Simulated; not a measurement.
The relaxed structure here is a generated cell of CdGeAs2: the first start was made by a random draw of sites in a space group, and the end was not matched to a known phase here, so it may be hypothetical.

One stationary structure of CdGeAs2. Space group P-1 (No. 2). All values below come from PBEsol (plane waves to 420 eV, PAW, scalar-relativistic).

```cif
data_As4Cd2Ge2
_chemical_formula_sum 'As4 Cd2 Ge2'
_space_group_name_H-M_alt 'P-1'
_space_group_IT_number 2
_space_group_name_Hall '-P 1'
_cell_length_a 4.00277
_cell_length_b 5.81657
_cell_length_c 8.07001
_cell_angle_alpha 105.843
_cell_angle_beta 98.188
_cell_angle_gamma 105.136
loop_
_atom_site_label
_atom_site_type_symbol
_atom_site_symmetry_multiplicity
_atom_site_Wyckoff_symbol
_atom_site_fract_x
_atom_site_fract_y
_atom_site_fract_z
_atom_site_occupancy
As1 As 2 i 0.43920 0.05979 0.36535 1
As2 As 2 i 0.12702 0.36153 0.06432 1
Cd1 Cd 1 g 0.00000 0.50000 0.50000 1
Cd2 Cd 1 d 0.50000 0.00000 0.00000 1
Ge1 Ge 2 i 0.22743 0.26500 0.74111 1
```

| Item | Value |
|---|---|
| Volume per atom | 21.22 Å³ |
| Band gap | no gap (metallic) |
| Density of states at the Fermi level | about 0.24 states/eV/atom (0.05 eV Fermi–Dirac broadening, 12×9×6 k-mesh) |
| Shortest distances | As–As 2.48 Å; As–Ge 2.62 Å; As–Cd 2.70 Å; Cd–Ge 2.84 Å |
| k-mesh | 12×9×6 |

No spin polarisation in the result.

It was reached from a disturbed copy of a P4₂/mmc (No. 131) cell, against which it lies -0.86 eV/atom.
